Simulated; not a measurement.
The relaxed structure here is a generated cell of NbN: the first start was made by placing the elements on the sites of a structure type, and the end was not matched to a known phase here, so it may be hypothetical. Known forms of NbN include space group No. 225.

One stationary structure of NbN. Method: PBEsol (plane waves to 420 eV, PAW, scalar-relativistic).

```xyz
8
Lattice="5.5772 0.0000 0.0000 0.0000 5.5772 0.0000 0.0000 0.0000 3.4716" Properties=species:S:1:pos:R:3 pbc="T T T"
Nb     1.7316     3.8457     0.0000
Nb     4.5202     4.5202     1.7358
Nb     1.0570     1.0570     1.7358
Nb     3.8457     1.7316     0.0000
N      1.7871     1.7871     0.0000
N      4.5757     1.0016     1.7358
N      1.0016     4.5757     1.7358
N      3.7902     3.7902     0.0000
```

Q: Determine the symmetry and give the standard cell with its independent sites.

A: Space group P4₂/mnm (No. 136); a = b = 5.577 Å, c = 3.472 Å, α = β = γ = 90.00°

```csv
atom,site,symmetry,x,y,z
Nb,4g,m.2m,0.1895,0.1895,0.5000
N,4f,m.2m,0.3204,0.3204,0.0000
```

This is the AFLOW prototype AB_tP8_136_g_f (as in BeO).

Q: Give the shortest distances between elements (the closest pairs, up to four, under 3.6 Å).

A: N–Nb 2.02 Å; N–N 2.83 Å; Nb–Nb 2.99 Å.

| Quantity | Result |
|---|---|
| Volume per atom | 13.50 Å³ |
| Band gap | no gap (metallic) |
| Density of states at the Fermi level | about 0.49 states/eV/atom (0.05 eV Fermi–Dirac broadening, 9×9×13 k-mesh) |

No spin polarisation in the result.

The run could not lose the symmetry of its start: the end is stationary, and may be a saddle point rather than a minimum.
